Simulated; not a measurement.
ZrN (rock salt)

```yaml
crystal:
  lattice:
    - [0.00000, 2.29309, 2.29309]
    - [2.29309, 0.00000, 2.29309]
    - [2.29309, 2.29309, 0.00000]
  atoms:
    - { symbol: N, position: [0.00000, 0.00000, 0.00000] }
    - { symbol: Zr, position: [0.50000, 0.50000, 0.50000] }
```

Two coordinates are scanned: the volume, and the ratio of the stretch along z (the conventional c axis) to the stretch across it. Atoms keep their fractional coordinates.

Calculation: r2SCAN (plane waves to 500 eV, PAW, scalar-relativistic). k mesh 17×17×17 (Γ-centred), Fermi-Dirac smearing 0.05 eV. Stress and pressure are positive under compression. With partly filled bands, the response to shear is sensitive to the k mesh, so small differences along c/a are uncertain. ZrN is run without spin polarisation. ZrN was relaxed with its symmetry unable to fall.

At one point of the scan the stress tensor (GPa) is:

```
   14.0      0.0      0.0
    0.0     14.0      0.0
    0.0      0.0      7.3
```

**Question.** Which point is it?
A) V/V₀ = 0.987, (c/a)/(c/a)₀ = 1.000
B) V/V₀ = 0.960, (c/a)/(c/a)₀ = 1.000
C) V/V₀ = 0.960, (c/a)/(c/a)₀ = 1.013
D) V/V₀ = 0.960, (c/a)/(c/a)₀ = 0.973

**Answer.** C, V/V₀ = 0.960, (c/a)/(c/a)₀ = 1.013

(Under strain, the slope of the energy per volume gives the stress and its curvature an elastic modulus.)
